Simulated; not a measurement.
A run. Input:

Input:
```yaml
crystal:
  lattice:
    - [-2.5229635204, 2.5229635204, 2.5229635204]
    - [2.5229635204, -2.5229635204, 2.5229635204]
    - [2.5229635204, 2.5229635204, -2.5229635204]
  atoms:
    - { symbol: K, position: [0.0, 0.0, 0.0] }
kpoints:
  mp_grid: { grid: [12, 12, 12] }
  band_path:
    path:
      - [[0.0, 0.0, 0.0], [0.5, -0.5, 0.5], [0.0, 0.0, 0.5], [0.0, 0.0, 0.0], [0.25, 0.25, 0.25], [0.5, -0.5, 0.5]]  # Γ-H-N-Γ-P-H
      - [[0.25, 0.25, 0.25], [0.0, 0.0, 0.5]]  # P-N
    npoints: 18
basis: { xc_grid: 2 }
hamiltonian:
  xc: lda
  pseudopotentials: { kind: paw }
scf:
  n_extra_bands: 8
  convergence: { dr2_threshold: 0.0000000001 }
  occupations: { method: gaussian, width: 0.1 }
checkpoint: { write: metal.run }
output:
  forces: true
  stress: true
  eigenvalues: true
  cutoff_correction: 700 eV
  dos:
    e_range: [-15.0, 12.0]
    de: 0.05
    nscf_kmesh: { grid: [17, 17, 17] }
    projected: { site_lists: { cell: [K] } }
```

Output (shortened):

```
Pseudopotential: K, paw, valence charge 9
Functional definition: SPW92
Crystal: 1 atoms, lattice volume = 64.238 Å³
Basis set: ecut = 420 eV, 1253 PW (Γ), exchange–correlation on 60×60×60 points (8 copies of the dense FFT grid, shifted against one another)
Bands: 13, of which v1, the nominal top of the filled ones, is band 5 counted from 1 (4 counted from 0)
Symmetry: 48 space group operations
Space group: Im-3m (ITA 229), of the structure as read, at distance tolerance 4.0e-5 Å
k-points: 72 of 1728
SCF iter   1: F=—  HF=-1496.252254 eV  |F-HF|=—  |Δ(HF+E_count)|=         —  Δρ=3.52e-3  dr2=3.01e-3  ethr=1.77e-3  ⟨swp⟩=6.0  Hψ=6280  notcnv=0  defer=1
preconditioner: auto → Kerker (q_TF=auto, 1.966 Å⁻¹)
SCF iter   2: F=—  HF=-1496.251692 eV  |F-HF|=—  |Δ(HF+E_count)|=   5.62e-4  Δρ=1.88e-3  dr2=7.89e-4  ethr=3.34e-5  ⟨swp⟩=1.3  Hψ=1572  notcnv=0  defer=1
SCF iter   3: F=—  HF=-1496.251590 eV  |F-HF|=—  |Δ(HF+E_count)|=   1.03e-4  Δρ=2.32e-4  dr2=4.20e-5  ethr=8.76e-6  ⟨swp⟩=1.1  Hψ=709  notcnv=0  defer=1
SCF iter   4: F=—  HF=-1496.251594 eV  |F-HF|=—  |Δ(HF+E_count)|=   4.03e-6  Δρ=9.89e-5  dr2=5.72e-6  ethr=4.67e-7  ⟨swp⟩=2.4  Hψ=1025  notcnv=0  defer=1
SCF iter   5: F=—  HF=-1496.251600 eV  |F-HF|=—  |Δ(HF+E_count)|=   5.84e-6  Δρ=3.54e-5  dr2=7.17e-7  ethr=6.36e-8  ⟨swp⟩=2.0  Hψ=1025  notcnv=0  defer=1
SCF iter   6: F=—  HF=-1496.251599 eV  |F-HF|=—  |Δ(HF+E_count)|=   8.00e-7  Δρ=6.63e-6  dr2=4.07e-8  ethr=7.96e-9  ⟨swp⟩=2.8  Hψ=1112  notcnv=0  defer=1
SCF iter   7: F=—  HF=-1496.251599 eV  |F-HF|=—  |Δ(HF+E_count)|=   8.57e-9  Δρ=1.81e-6  dr2=2.68e-9  ethr=4.52e-10  ⟨swp⟩=2.3  Hψ=986  notcnv=0  defer=1
SCF iter   8: F=—  HF=-1496.251599 eV  |F-HF|=—  |Δ(HF+E_count)|=  9.42e-10  Δρ=4.23e-7  dr2=1.63e-10  ethr=2.98e-11  ⟨swp⟩=2.0  Hψ=1027  notcnv=0  defer=1
SCF iter   9: F=-1496.251599 eV  HF=-1496.251599 eV  |F-HF|=3.18e-12  |Δ(HF+E_count)|=  6.21e-11  Δρ=8.12e-8  dr2=4.89e-12  ethr=1.11e-12  ⟨swp⟩=7.4  Hψ=4283  notcnv=0
SCF 1 converged in 9 iterations: F = -1496.251599 eV  dr2 = 4.89e-12
NSCF: frozen V_eff on 110 k-points
NSCF: frozen V_eff on 165 k-points
SCF converged after 9 iterations
Free energy (F): -1496.251599 eV
Harris-Foulkes:  -1496.251599 eV  (|F-HF|=3.18e-12)
Internal energy: -1496.246863 eV  (E = F + TS)
E sigma→0 (E₀):  -1496.249231 eV
Entropy (-TS):   -0.004736 eV (-4.736 meV/atom)
Estimated correction to a cutoff of 700 eV: -0.000104 eV
Fermi energy:    2.128763 eV
--- Per-component energies (eV) ---
  E_band       = -137.978743
  E_kinetic    = 251.928999
  E_local      = -725.281284  (includes V_loc(G=0)·N_el)
  E_nonlocal   = 15.789812
  E_hartree    = 255.861377
  E_xc         = -131.455472
  E_vxc        = -161.541869  (∫ρ·V_xc dr)
  E_paw        = -742.741492  (= ΣΔE_a)
  E_vpaw       = -30.597088  (= ΣTr[D̂ρ^β])
  E_aug_tail   = -0.000003  (compensation charges beyond the density's cutoff)
  E_ewald      = -420.606299
  E_core_change = 0.257500  (= ΣΔE_core)
  E_smearing   = -0.004736  (= −TS)
  E_closure    = 0.000000  (closes the sum)
  Σ components = -1496.251599   (vs F -1496.251599, Δ=0.00e0)
  [band-id]    e_kinetic+e_local+e_nonlocal+2·e_hartree+e_vxc+e_vpaw+e_augmentation_tail = -137.978679   (vs E_band -137.978743, Δ=6.43e-5)
--- Forces (eV/Å), atoms counted from 1 ---
  atom   1  K      0.00000000     0.00000000     0.00000000
  max |Σ_I F_I| component: 0.0 eV/Å
--- Stress (GPa, compression-positive) ---
       -0.003764       0.000000       0.000000
        0.000000      -0.003764       0.000000
        0.000000       0.000000      -0.003764
  P = ⅓ Tr σ = -0.0038 GPa (-0.038 kbar)
--- Band table (eV; the first three rows and the last of 72) ---
  k-point 0: bands = ["-29.6505", "-13.2785", "-13.2785", "-13.2785", "-0.2223", "6.4206", "6.4206", "6.4206", "7.4348", "7.4348", "10.7102", "10.7102", "10.7102"]
  k-point 1: bands = ["-29.6500", "-13.2862", "-13.2810", "-13.2785", "-0.1251", "6.3035", "6.3077", "6.5014", "7.2783", "7.4176", "10.8131", "10.9356", "11.0000"]
  k-point 2: bands = ["-29.6484", "-13.3072", "-13.2878", "-13.2785", "0.1611", "5.8339", "6.0393", "6.7412", "7.1731", "7.3959", "10.8045", "10.9242", "11.5255"]
  k-point 71: bands = ["-29.6358", "-13.3585", "-13.3585", "-13.3585", "3.7355", "3.7355", "5.9702", "5.9702", "5.9702", "8.3184", "8.6071", "8.6071", "8.6071"]
```

Cost: very roughly 10 core-seconds on shared cores.

The LDA relaxation kept the symmetry of its start.

Potentials: the later of the program's two PAW sets.

The program is a plane-wave DFT code.
